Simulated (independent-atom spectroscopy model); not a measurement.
X-ray reflectivity of ZrN / SiC

Calculated: specular X-ray reflectivity by Parratt recursion with Névot-Croce roughness and Henke factors; no beam divergence or background; θ is the grazing angle of incidence, not 2θ. Photon energy 6930.3 eV; layers from the top.

| layer | density (g/cm³) | thickness (nm) | roughness of its top (nm) |
| --- | --- | --- | --- |
| ZrN | 6.52 | 4.07 | 0.74 |
| SiC | 3.21 | substrate | 0.82 |

(θ (°), log₁₀ R): (0.100, -0.01), (0.150, -0.02), (0.200, -0.03), (0.250, -0.05), (0.300, -0.12), (0.350, -0.56), (0.400, -0.80), (0.450, -0.99), (0.500, -1.16), (0.550, -1.32), (0.600, -1.48), (0.650, -1.64), (0.700, -1.80), (0.750, -1.96), (0.800, -2.13), (0.850, -2.31), (0.900, -2.49), (0.950, -2.68), (1.000, -2.88), (1.050, -3.09), (1.100, -3.31), (1.150, -3.54), (1.200, -3.78), (1.250, -3.99), (1.300, -4.17), (1.350, -4.29), (1.400, -4.35), (1.450, -4.38), (1.500, -4.39), (1.550, -4.41), (1.600, -4.44), (1.650, -4.48), (1.700, -4.53), (1.750, -4.60), (1.800, -4.68), (1.850, -4.77), (1.900, -4.88), (1.950, -4.99), (2.000, -5.12), (2.050, -5.26), (2.100, -5.40), (2.150, -5.56), (2.200, -5.73), (2.250, -5.90), (2.300, -6.08), (2.350, -6.27), (2.400, -6.45), (2.450, -6.62), (2.500, -6.78), (2.550, -6.92), (2.600, -7.03), (2.650, -7.13), (2.700, -7.21), (2.750, -7.29), (2.800, -7.37), (2.850, -7.45), (2.900, -7.54), (2.950, -7.64), (3.000, -7.74), (3.050, -7.86)

The reflectivity stays below one half from 0.35° on. Away from its ends the grid shows no minima deeper than 0.02 in log₁₀ R, and log₁₀ R is -7.9 at 3.05°.
